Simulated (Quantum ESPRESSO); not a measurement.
Field gradients of InCl3 from PBE PAW (JTH datasets; density from pw.x of a modified build of Quantum ESPRESSO, gradients reconstructed from it by a script). The input of pw.x:

```
&CONTROL
  calculation = 'scf'
  prefix = 'x'
  pseudo_dir = './pseudo'
  outdir = './out'
  tprnfor = .true.
/
&SYSTEM
  ibrav = 0
  nat = 8
  ntyp = 2
  ecutwfc = 50
  ecutrho = 200
  occupations = 'fixed'
  nbnd = 38
/
&ELECTRONS
  conv_thr = 1e-11
/
ATOMIC_SPECIES
In 114.818 In.GGA_PBE-JTH.UPF
Cl 35.450 Cl.GGA_PBE-JTH.UPF
CELL_PARAMETERS angstrom
    9.588679797021     0.000000000000     0.000000000000
   -4.794339898511     8.304040292975     0.000000000000
    0.000000000000     0.000000000000     3.411450000000
ATOMIC_POSITIONS crystal
In     0.666667000000     0.333333000000     0.250000000000
In     0.333333666667     0.666666333333     0.750000000000
Cl     0.781840333333     0.218159666667     0.750000000000
Cl     0.218160333333     0.781839666667     0.250000000000
Cl     0.563680333333     0.781839666667     0.250000000000
Cl     0.436320333333     0.218159666667     0.750000000000
Cl     0.781840333333     0.563679666667     0.750000000000
Cl     0.218160333333     0.436319666667     0.250000000000
K_POINTS automatic
3 3 7 0 0 0
```
The geometry is a computed Materials Project entry, not a measured one. It is InCl3 in P6₃/mmc; whether this form has been observed was not checked. Stability against distortions was not tested. Forces on the atoms reach 0.19 eV/Å at this level. The layers lie 3.6 Å apart; this gap hangs on dispersion, and neither it nor the stacking was checked against the measured crystal.

Vzz is the sum of three terms, each taken along its main axis: the smooth valence density, the ions (nucleus and frozen core) with the augmentation charges of all other spheres, and the all-electron minus smooth density in the atom's own sphere. The split hangs on the datasets.  Cores are frozen. Against all-electron runs on small test molecules, this scheme's |Vzz| missed by −17 % on In, −3 to −9 % on Cl. Spin–orbit coupling is left out, a limit on In.

| site | smooth valence density | ions and other spheres | own sphere | Vzz (a.u.) |
|---|---|---|---|---|
| In (atoms 1, 2) | -0.244 | 0.243 | ? | ? |
| Cl (atoms 3, 4, 5, 6, 7, 8) | 0.004 | -0.107 | ? | ? |

Problem. Complete the blanks.

Solution. 
- In (atoms 1, 2), own sphere: -0.685
- In (atoms 1, 2), Vzz (a.u.): -0.686
- Cl (atoms 3, 4, 5, 6, 7, 8), own sphere: -1.241
- Cl (atoms 3, 4, 5, 6, 7, 8), Vzz (a.u.): -1.344
